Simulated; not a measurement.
A starting guess for InP:

```yaml
crystal:
  lattice:
    - [0.00000, 2.91591, 2.91591]
    - [2.91591, 0.00000, 2.91591]
    - [2.91591, 2.91591, 0.00000]
  atoms:
    - { symbol: P, position: [0.75000, 0.75000, 0.75000] }
    - { symbol: In, position: [0.00000, 0.00000, 0.00000] }
```

What pressure does the unnamed program at the PBEsol level (PAW) find here?

1.7 GPa.

Cell and atoms are relaxed under the start's symmetry. What changes?

The volume grows by 2.4 % and the energy changes by -3 meV/atom; space group F-43m. Structure at the end of this first relaxation, on a coarse k-mesh:
```yaml
crystal:
  lattice:
    - [0.00000, 2.93912, 2.93912]
    - [2.93912, 0.00000, 2.93912]
    - [2.93912, 2.93912, 0.00000]
  atoms:
    - { symbol: P, position: [0.75000, 0.75000, 0.75000] }
    - { symbol: In, position: [0.00000, 0.00000, 0.00000] }
```

The PBEsol relaxation kept the symmetry of its start.

Potentials: the later of the program's two PAW sets.
